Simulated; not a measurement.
## Nb: from a starting cell to a relaxed one

The start is a generated trial cell of Nb in the AFLOW prototype A_tI8_139_h (as in C). A full variable-cell relaxation at zero pressure is run with PBEsol (plane waves to 420 eV, PAW, scalar-relativistic). The first steps use a coarse 10×10×10 k-mesh.

Input geometry:
```yaml
crystal:
  lattice:
    - [-3.15143, 3.15143, 1.80924]
    - [3.15143, -3.15143, 1.80924]
    - [3.15143, 3.15143, -1.80924]
  atoms:
    - { symbol: Nb, position: [0.17916, 0.17916, 0.35832] }
    - { symbol: Nb, position: [0.82084, 0.17916, 0.00000] }
    - { symbol: Nb, position: [0.17916, 0.82084, 0.00000] }
    - { symbol: Nb, position: [0.82084, 0.82084, 0.64168] }
```

- Outcome = The space group goes from I4/mmm (No. 139) to Pm-3m (No. 221); the end is simple cubic type, with 1 atom in the primitive cell
- Energy released = about 2.7 eV/atom
- Shortest distances (start → end) = The closest pairs of elements (up to four, under 3.6 Å), start → end: Nb–Nb 2.21 → 2.69 Å
- Band gap at the end = zero (metallic)
- Optimiser moves = 18

Final structure:

Space group Pm-3m (No. 221); a = 2.6852 Å, b = 2.6852 Å, c = 2.6852 Å, α = 90.00°, β = 90.00°, γ = 90.00°

```json
[
 {"atom": "Nb", "site": "1a", "symmetry": "m-3m", "x": "0.0000", "y": "0.0000", "z": "0.0000"}
]
```

Final values are on a 17×17×17 k-mesh of the relaxed cell. The start holds a very short contact (Nb–Nb 2.21 Å). No spin polarisation in the result.

The run could not lose the symmetry of its start, so the end can be a saddle point.

The relaxed structure here is a generated cell of Nb: the first start was made by placing the elements on the sites of a structure type, and the end was not matched to a known phase here, so it may be hypothetical. Known forms of Nb include space group No. 229.
